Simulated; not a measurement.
Nb started on a Cd site and Nb started on a Cd site, 7.95 Å apart on the ideal sites in zincblende CdTe, 64 atoms, charge 0

The calculation used DFT, PBEsol, PAW, plane waves.

Command:

```sh
dft run in.yaml --threads 4 --pin off --max-ram 61750MiB --runs-dir r --events-out ev --progress --plain --backend cuda --devices 0, --max-vram 37GiB
```

The input less its lattice and atoms:

```yaml
crystal:
  symmetry: { detect: false }
kpoints:
  mp_grid: { grid: [1, 1, 1], shift: [0.25, 0.25, 0.25] }
hamiltonian:
  xc: pbesol
scf:
  occupations: { method: fermi_dirac, width: 0.01 }
relax:
  f_tol: 0.03
  max_steps: 80
  escape_saddle: false
  adjacent_minimum: "off"
output:
  forces: true
  eigenvalues: true
  populations: true
```

Start:

```xyz
64
Lattice="12.9786 0.0000 0.0000 0.0000 12.9786 0.0000 0.0000 0.0000 12.9786" Properties=species:S:1:pos:R:3 pbc="T T T"
Cd    0.0221   12.9601    0.0168
Cd    0.0028    0.0138    6.4973
Cd   12.9683    6.4654   12.9665
Cd    0.0051    6.4781    6.5049
Cd    6.4591    0.0106   12.9677
Cd    6.5182   12.9529    6.4620
Cd    6.4918    6.4726   12.9712
Cd    3.2562    3.2455    6.5087
Cd    3.2590    9.7199    0.0154
Cd    3.2286    9.7431    6.4768
Cd    9.6853    3.2896    0.0082
Cd    9.7332    3.2445    6.4774
Cd    9.7576    9.7486    0.0289
Cd    9.6967    9.7015    6.5066
Cd    3.2143    0.0170    3.2296
Cd    3.2584   12.9732    9.7284
Cd    3.2453    6.4748    3.2364
Cd    3.2194    6.4794    9.7573
Cd    9.7341   12.9718    3.2523
Cd    9.6949    0.0126    9.7201
Cd    9.7379    6.4892    3.2411
Cd    9.7374    6.5032    9.7474
Cd   12.9780    3.2600    3.2326
Cd   12.9654    3.2530    9.7177
Cd   12.9413    9.7287    3.2700
Cd    0.0121    9.7340    9.7618
Cd    6.4645    3.2227    3.2198
Cd    6.5365    3.2517    9.7285
Cd    6.4498    9.7271    3.2578
Cd    6.5134    9.7480    9.7512
Nb    6.4872    6.5086    6.4892
Nb    3.2408    3.2333   12.9765
Te    1.6179    1.6234    1.6202
Te    1.6880    1.6450    8.1423
Te    1.5899    8.0726    1.6317
Te    1.5858    8.0861    8.0913
Te    8.1154    1.6259    1.6165
Te    8.1314    1.6163    8.0747
Te    8.0897    8.1491    1.6040
Te    8.0926    8.1111    8.1333
Te    4.8465    4.8789    1.6318
Te    4.8532    4.8333    8.1131
Te    4.8695   11.3681    1.6234
Te    4.8627   11.3635    8.1093
Te   11.3998    4.8994    1.6151
Te   11.3467    4.8887    8.1053
Te   11.3445   11.3515    1.6049
Te   11.3603   11.3724    8.1055
Te    4.8398    1.6323    4.8719
Te    4.8304    1.6333   11.3645
Te    4.8806    8.1351    4.8635
Te    4.8738    8.1309   11.3523
Te   11.3310    1.6016    4.8691
Te   11.3625    1.6191   11.3651
Te   11.3538    8.1292    4.8855
Te   11.3605    8.0911   11.3648
Te    1.6340    4.8815    4.8565
Te    1.6079    4.8521   11.3812
Te    1.6232   11.3350    4.8519
Te    1.6197   11.3901   11.3669
Te    8.0926    4.8442    4.8791
Te    8.0990    4.8716   11.3385
Te    8.1034   11.3566    4.8529
Te    8.1260   11.3721   11.3407
```

Steps:

| step | energy less the first (eV) | largest force component (eV/Å) |
| --- | --- | --- |
| start | 0.000 | 0.837 |
| 1 | -0.537 | 0.536 |
| 2 | -0.624 | 0.170 |
| 3 | -0.633 | 0.028 |
| 4 | -0.633 | 0.028 |

A structure on the way, about -0.62 eV from the start:

```xyz
64
Lattice="12.9786 0.0000 0.0000 0.0000 12.9786 0.0000 0.0000 0.0000 12.9786" Properties=species:S:1:pos:R:3 pbc="T T T"
Cd    0.0013    0.0029   12.9772
Cd   12.9691   12.9714    6.4803
Cd    0.0316    6.4583   12.9520
Cd    0.0023    6.4991    6.4947
Cd    6.4545    0.0380   12.9568
Cd    6.4950    0.0016    6.4928
Cd    6.5033    6.5042   12.9487
Cd    3.2387    3.2469    6.4939
Cd    3.2510    9.7404    0.0067
Cd    3.2539    9.7296    6.4956
Cd    9.7352    3.2582    0.0090
Cd    9.7244    3.2634    6.4879
Cd    9.7333    9.7443   12.9586
Cd    9.7148    9.7203    6.4878
Cd    3.2434    0.0127    3.2354
Cd    3.2331    0.0096    9.7472
Cd    3.2405    6.5049    3.2650
Cd    3.2276    6.4614    9.7531
Cd    9.7391    0.0107    3.2462
Cd    9.7302    0.0065    9.7315
Cd    9.7368    6.5080    3.2385
Cd    9.7039    6.4934    9.7204
Cd    0.0075    3.2508    3.2371
Cd   12.9699    3.2288    9.7376
Cd    0.0015    9.7420    3.2517
Cd    0.0017    9.7377    9.7294
Cd    6.5037    3.2356    3.2705
Cd    6.4571    3.2328    9.7515
Cd    6.5001    9.7451    3.2410
Cd    6.4842    9.7105    9.7252
Nb    6.4549    6.4647    6.4782
Nb    3.2573    3.2606    0.0530
Te    1.6692    1.6745    1.5654
Te    1.6142    1.6168    8.1031
Te    1.6174    8.1139    1.6214
Te    1.6258    8.1028    8.1165
Te    8.1105    1.6240    1.6202
Te    8.1006    1.6316    8.1130
Te    8.1051    8.1133    1.6121
Te    8.0155    8.0259    8.0145
Te    4.8482    4.8476    1.5928
Te    4.9078    4.9091    8.0580
Te    4.8734   11.3563    1.6214
Te    4.8650   11.3719    8.1262
Te   11.3530    4.8819    1.6221
Te   11.3639    4.8731    8.1209
Te   11.3524   11.3556    1.6207
Te   11.3339   11.3422    8.1110
Te    4.8602    1.6168    4.8741
Te    4.7370    1.7215   11.4422
Te    4.9513    8.0623    4.9257
Te    4.8511    8.1090   11.3543
Te   11.3522    1.6413    4.8630
Te   11.3400    1.6173   11.3616
Te   11.3574    8.1138    4.8667
Te   11.3524    8.0940   11.3436
Te    1.6140    4.8698    4.8705
Te    1.7064    4.7364   11.4327
Te    1.6369   11.3560    4.8625
Te    1.6148   11.3473   11.3579
Te    8.0524    4.9583    4.9251
Te    8.1093    4.8561   11.3497
Te    8.1122   11.3644    4.8645
Te    8.0850   11.3609   11.3430
```

End:

```
Cd Nb Te
1.0
    12.97855    0.00000    0.00000
     0.00000   12.97855    0.00000
     0.00000    0.00000   12.97855
Cd Nb Te
30 2 32
Direct
  0.00023 0.00043 0.99989
  0.99940 0.99966 0.49930
  0.00153 0.49836 0.99817
  0.00023 0.50064 0.50062
  0.49791 0.00196 0.99826
  0.50044 0.00034 0.50047
  0.50029 0.50057 0.99889
  0.24961 0.25007 0.49994
  0.25050 0.75027 0.00076
  0.25088 0.74991 0.50041
  0.74993 0.25112 0.00070
  0.74943 0.25153 0.50012
  0.75024 0.75071 0.99932
  0.74904 0.74943 0.50005
  0.25006 0.00052 0.24959
  0.24938 0.00085 0.75074
  0.24909 0.50068 0.25060
  0.24936 0.49794 0.75056
  0.75030 0.00084 0.25024
  0.74967 0.00045 0.74983
  0.75011 0.50103 0.24992
  0.74868 0.50008 0.74978
  0.00004 0.25060 0.24968
  0.00000 0.24936 0.75057
  0.00023 0.75044 0.25045
  0.00002 0.75023 0.74992
  0.50020 0.24917 0.25079
  0.49760 0.24975 0.75029
  0.50034 0.75057 0.25009
  0.49946 0.74906 0.74989
  0.49759 0.49789 0.49896
  0.24992 0.25065 0.00318
  0.12878 0.12926 0.12126
  0.12440 0.12484 0.62434
  0.12450 0.62527 0.12467
  0.12541 0.62462 0.62534
  0.62493 0.12500 0.12466
  0.62422 0.12584 0.62514
  0.62431 0.62488 0.12464
  0.61844 0.61894 0.61874
  0.37154 0.37189 0.12147
  0.37856 0.37908 0.61929
  0.37548 0.87489 0.12494
  0.37501 0.87610 0.62594
  0.87444 0.37597 0.12501
  0.87562 0.37538 0.62593
  0.87511 0.87540 0.12520
  0.87384 0.87425 0.62498
  0.37469 0.12441 0.37539
  0.36662 0.13228 0.88127
  0.38068 0.61998 0.37942
  0.37404 0.62463 0.87478
  0.87465 0.12639 0.37483
  0.87390 0.12505 0.87528
  0.87503 0.62511 0.37516
  0.87441 0.62436 0.87427
  0.12418 0.37514 0.37528
  0.13148 0.36702 0.88097
  0.12594 0.87495 0.37476
  0.12487 0.87442 0.87513
  0.61956 0.38117 0.37912
  0.62429 0.37448 0.87460
  0.62492 0.87544 0.37493
  0.62384 0.87481 0.87428
```

The run converged.

Time: 24 s of wall time on one NVIDIA H100 with 4 processor threads, on a host shared with other runs; peak host memory 1.8 GiB.

(1) How much energy did the relaxation gain, and which atom moved most?

The run had no spin, and a state with a moment may lie lower. The one k point has no symmetry partners, which can distort the end along one axis.

Answers

(1) 0.63 eV in 4 steps, from a start with small random displacements; atom 40 (Te) moved 0.15 Å, the median atom 0.03 Å (drift of the whole cell removed).
